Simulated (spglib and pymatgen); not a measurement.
# Al2ZnSe4: one structure

A powder of Al$_{2}$ZnSe$_{4}$ is tetragonal.

Simulated powder pattern, Cu Kα, λ = 1.54184 Å (kinematic, ideal powder, no thermal factors, no anomalous dispersion; the 18 strongest lines at most, above 1 %, up to 2θ = 90°):

```tsv
2θ (°)	I/Imax (%)
17.89	4.1
22.59	3.7
27.95	100
29.33	3.1
32.16	11
32.83	5.0
36.23	4.0
37.04	3.7
46.13	21
46.62	40
54.80	29
55.67	13
57.77	3.8
67.29	6.4
74.37	5.7
75.11	11
85.82	13
86.89	6.1
```

Problem. What lattice and cell parameters give these lines?

Solution. Centring I, a = b = 5.566 Å, c = 10.913 Å, α = β = γ = 90.00°. Lines: 17.89° (101), 22.59° (110), 27.95° (112), 29.33° (103), 32.16° (200), 32.83° (004), 36.23° (202), 37.04° (211)+(121), 46.13° (220), 46.62° (204), 54.80° (312)+(132), 55.67° (116), 57.77° (224), 67.29° (400), 74.37° (332), 75.11° (136)+(316), 85.82° (244)+(424), 86.89° (228). The structure behind the pattern has space group I-4 (No. 82); the lines alone need not fix it.

The structure is the DFT-relaxed one (GGA, GGA+U or r2SCAN) of Materials Project entry mp-7907. Analysis: spglib and pymatgen, 0.01 Å.
